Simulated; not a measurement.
# Computed frozen-phonon scan: TiPbO3 (cubic perovskite)

Relaxed TiPbO$_{3}$ (cubic perovskite):

```
CELL_PARAMETERS angstrom
      7.93289     0.00000     0.00000
      3.96644     3.96644     0.00000
      0.00000     0.00000     3.96644
ATOMIC_POSITIONS crystal
  Pb 0.00000 0.00000 0.00000
  Pb 0.50000 0.00000 0.00000
  Ti 0.00000 0.50000 0.50000
  Ti 0.50000 0.50000 0.50000
  O  0.75000 0.50000 0.50000
  O  0.25000 0.50000 0.50000
  O  0.00000 0.50000 0.00000
  O  0.50000 0.50000 0.00000
  O  0.25000 0.00000 0.50000
  O  0.75000 0.00000 0.50000
```

The atoms are displaced by Q × the pattern below (from a DFPT mode at M = (0.5, 0.5, 0.0), largest move 1; Q in Å), at fixed cell. (q is in reciprocal vectors of the primitive cell; the cell shown is doubled to hold the pattern.)

```
atom       x       y      z
----  ------  ------  -----
O5     1.000   0.000  0.000
O6    -1.000   0.000  0.000
O9     0.000  -1.000  0.000
O10    0.000   1.000  0.000
```

Atoms not listed stay in place.

Method: PBE (plane waves to 420 eV, PAW, scalar-relativistic). k mesh 8×8×8 (Γ-centred), Fermi-Dirac smearing 0.05 eV. The energy includes the smearing's −TS. Stress and pressure are positive under compression. Spin-orbit coupling is left out, though Pb is heavy. This is a high-temperature form of TiPbO3. TiPbO3 is run without spin polarisation. TiPbO3 was relaxed with its symmetry unable to fall. The zero of ΔE is the undisplaced structure.

```tsv
Q (Å)	ΔE (meV/cell)	P (GPa)	−dE/dQ from forces (eV/Å)
-0.100	235.0	1.92	5.102
-0.083	158.8	1.33	4.054
-0.067	99.3	0.85	3.107
-0.050	54.8	0.48	2.247
-0.033	24.0	0.21	1.456
-0.017	5.9	0.06	0.715
0.000	0.0	0.00	0.000
0.017	5.9	0.06	-0.715
0.033	24.0	0.21	-1.456
0.050	54.8	0.48	-2.247
0.067	99.3	0.85	-3.107
0.083	158.8	1.33	-4.054
0.100	235.0	1.92	-5.102
```

What the scan shows:

| Quantity | Result |
|---|---|
| Energy at Q = 0.100 Å | 235.0 meV/cell |
| Space group of the distorted cell | P4/mbm (No. 127), lowered from Pm-3m |
| Symmetry of the curve | even: the same for both signs |
| Shape of the curve | a single well with its minimum at or next to zero displacement |
| Harmonic wavenumber from the curvature (finite differences) | 426 cm⁻¹ |
| Wavenumber by perturbation theory (DFPT, on another k mesh) | 426 cm⁻¹ |

(For displaced atoms, the force is minus the slope of the energy, and its curvature is a force constant, which sets phonon frequencies.)
